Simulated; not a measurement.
ScBRh3:
```xyz
5
Lattice="4.1176 0.0000 0.0000 0.0000 4.1176 0.0000 0.0000 0.0000 4.1176" Properties=species:S:1:pos:R:3 pbc="T T T"
Sc     0.0000     0.0000     0.0000
B      2.0588     2.0588     2.0588
Rh     0.0000     2.0588     2.0588
Rh     2.0588     0.0000     2.0588
Rh     2.0588     2.0588     0.0000
```

Relaxed with PBE. Special points in fractions of this cell's reciprocal vectors: Γ (0.000, 0.000, 0.000); X (0.000, 0.500, 0.000); M (0.500, 0.500, 0.000); R (0.500, 0.500, 0.500).

**Question.** List the band energies nearest the Fermi level at these points for the unnamed program at the PBE with spin–orbit coupling level (PAW).

**Answer.** In eV from the Fermi level; about four levels below and three above (degenerate sets whole), none deeper than 8.9 eV; points with the same levels are listed once.

```csv
k,below,above
Γ,-0.83 -0.83 -0.83 -0.83 -0.60 -0.60,0.22 0.22 0.32 0.32
X,-1.15 -1.15 -0.70 -0.70,0.33 0.33 1.62 1.62
M,-0.79 -0.79 -0.48 -0.48,1.47 1.47 1.62 1.62
R,-1.21 -1.21 -1.21 -1.21,0.07 0.07 0.19 0.19 0.19 0.19
```

Space group Pm-3m (cubic perovskite). The workflow started from a Materials Project entry (that database holds measured and hypothetical structures alike); the Crystallography Open Database files this formula in space group No. 221, but the cells were not matched. Whether it is the stable phase at ambient conditions was not checked. The cell was relaxed with PBE under the symmetry of its start; of distortions, only those at the zone centre were tested. The run is not spin-polarised.

Potentials: the later of the program's two PAW sets.
